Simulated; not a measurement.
Li:
```cif
data_Li3
_chemical_formula_sum 'Li3'
_space_group_name_H-M_alt 'P 1'
_space_group_IT_number 1
_cell_length_a 7.52556
_cell_length_b 7.52556
_cell_length_c 7.52556
_cell_angle_alpha 22.946
_cell_angle_beta 22.946
_cell_angle_gamma 22.946
loop_
_space_group_symop_operation_xyz
  'x, y, z'
loop_
_atom_site_label
_atom_site_type_symbol
_atom_site_fract_x
_atom_site_fract_y
_atom_site_fract_z
_atom_site_occupancy
Li1 Li 0.77777 0.77777 0.77777 1
Li2 Li 0.22223 0.22223 0.22223 1
Li3 Li 0.00000 0.00000 0.00000 1
```

Relaxed with LDA.

Question: Decompose the optical modes at the zone centre into irreducible representations, and say which are infrared and Raman allowed.

Answer: Point group -3m: Γ_opt = A1g + A2u + Eg + Eu. Infrared: A2u, Eu. Raman: A1g, Eg.

Question: Assign frequencies (DFPT, plane-wave PAW LDA).

Answer: Eu 109, Eg 109, A1g 289, A2u 290 cm⁻¹.

Space group R-3m (9R (Sm type)). The workflow started from a Materials Project entry (that database holds measured and hypothetical structures alike); the Crystallography Open Database files this formula in space group No. 166, but the cells were not matched. It is not the phase usual at ambient conditions (space group No. 229). Symmetry was held in the LDA relaxation; its stability against distortions is not shown here. As this level gives no gap, phonon frequencies hold no LO–TO term and depend on the k-mesh and smearing (Fermi–Dirac, 0.1 eV here).

Potentials: the earlier of the program's two PAW sets. The files were generated under PBE; for other functionals the program regenerates the frozen cores, and for LDA and PBEsol the local potential too.
